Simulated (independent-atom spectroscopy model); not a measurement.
Model calculation of the angle-resolved photoelectron peak ratio of a uniform film on a substrate, with effective attenuation lengths from TPP-2M inelastic mean free paths (nominal band gaps) corrected for elastic scattering by the single-scattering albedo, Dirac-Hartree-Slater cross sections, magic-angle geometry in the dipole approximation. Angles are from the surface normal. Film In (6.84 g/cm³) on MgO (3.58 g/cm³), photon energy 9251.7 eV, peaks In 2p3/2 (film) and Mg 1s (substrate).

Attenuation lengths: 8.86 nm for the film peak in the film, 12.3 nm for the substrate peak in the film and 12.8 nm in the substrate.

**Question.** The model is R = R∞·[1 − exp(−d/(L_f cos θ))]/exp(−d/(L_s cos θ)), with L_f and L_s the lengths of the film and substrate peaks in the film, and R∞ = 5.222 the ratio of the two bulk signals. How thick is the film?

| emission angle (°) | film/substrate ratio |
| --- | --- |
| 0 | 26.0 |
| 10 | 26.7 |
| 20 | 29.4 |
| 30 | 34.8 |
| 40 | 46.0 |
| 45 | 55.9 |
| 50 | 71.9 |
| 55 | 99.8 |

**Answer.** d = 21 nm. At normal emission 1 − exp(−d/L_f) = 0.907 and exp(−d/L_s) = 0.182, which gives R ≈ 26.0.
